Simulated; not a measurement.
**Zr3Cd2 and its substituted relatives**

The calculation used DFT PBE, scalar-relativistic, plane waves, PAW. Settings: 420 eV cutoff, 6×8×6 k-mesh, Gaussian smearing of 0.10 eV, no spin polarisation.

Reference structure (relaxed):

```xyz
5
Lattice="5.5946 0.0000 0.0000 0.0000 5.2118 0.0000 0.0000 0.0000 5.5960" Properties=species:S:1:pos:R:3 pbc="T T T"
Zr    0.0000    0.0000    2.7980
Zr    2.7973    0.0000    0.0000
Zr    0.0000    0.0000    0.0000
Cd    2.7973    2.6059    2.7980
Cd    2.7973    0.0000    2.7980
```

Each substitution replaces an element on all its sites; cell and atoms are then relaxed within the symmetry of the start. The crystals needn't be the stable forms of their compositions. Lengths are those of the primitive cell. Mesh and smearing follow each crystal's size and gap, and all runs are without spin polarisation.

Spin-orbit coupling is left out, which matters for the bands and energies of heavy elements.

**Question.** Give the relaxed structure after Zr→Ti.

**Answer.**
```xyz
5
Lattice="5.2303 0.0000 0.0000 0.0000 5.2565 0.0000 0.0000 0.0000 5.2303" Properties=species:S:1:pos:R:3 pbc="T T T"
Ti    0.0000    0.0000    2.6151
Ti    2.6152    0.0000    0.0000
Ti    0.0000    0.0000    0.0000
Cd    2.6152    2.6283    2.6151
Cd    2.6152    0.0000    2.6151
```
It takes space group P4/mmm (No. 123, tetragonal). The conventional cell has a = 5.230 Å, b = 5.230 Å, c = 5.257 Å, α = 90.00°, β = 90.00°, γ = 90.00°. Ti (site symmetry mmm) is surrounded by 2 Ti at 2.62 Å and 2 Cd at 2.62 Å. Ti (site symmetry 4/mmm) is surrounded by 4 Ti at 2.62 Å. Cd (site symmetry 4/mmm) is surrounded by 2 Cd at 2.63 Å. Cd (site symmetry 4/mmm) has 4 Ti at 2.62 Å and 2 Cd at 2.63 Å as nearest neighbours.

**Question.** Give the relaxed structure after Cd→Ag.

**Answer.**
```xyz
5
Lattice="5.4725 0.0000 0.0000 0.0000 5.0997 0.0000 0.0000 0.0000 5.4726" Properties=species:S:1:pos:R:3 pbc="T T T"
Zr    0.0000    0.0000    2.7363
Zr    2.7363    0.0000    0.0000
Zr    0.0000    0.0000    0.0000
Ag    2.7363    2.5499    2.7363
Ag    2.7363    0.0000    2.7363
```
It takes space group P4/mmm (No. 123, tetragonal). The conventional cell has a = 5.473 Å, b = 5.473 Å, c = 5.100 Å, α = 90.00°, β = 90.00°, γ = 90.00°. Zr (site symmetry mmm) is surrounded by 2 Ag at 2.74 Å and 2 Zr at 2.74 Å. Zr (site symmetry 4/mmm) has 4 Zr at 2.74 Å as nearest neighbours. Ag (site symmetry 4/mmm) has 2 Ag at 2.55 Å as nearest neighbours. Ag (site symmetry 4/mmm) has 2 Ag at 2.55 Å and 4 Zr at 2.74 Å as nearest neighbours.

Timing: 5 of the runs behind this (PBE cell relaxation; inputs of 5 atoms) took 40 s to 4.5 min of wall time each (median 71 s), on one thread of Arm Neoverse V1. Launch command: `dft run input.yaml --threads 1 --pin off --max-ram 2560MiB --backend cpu --events-out ev --progress --plain --runs-dir out`. The hosts were shared, and the program was a development build.
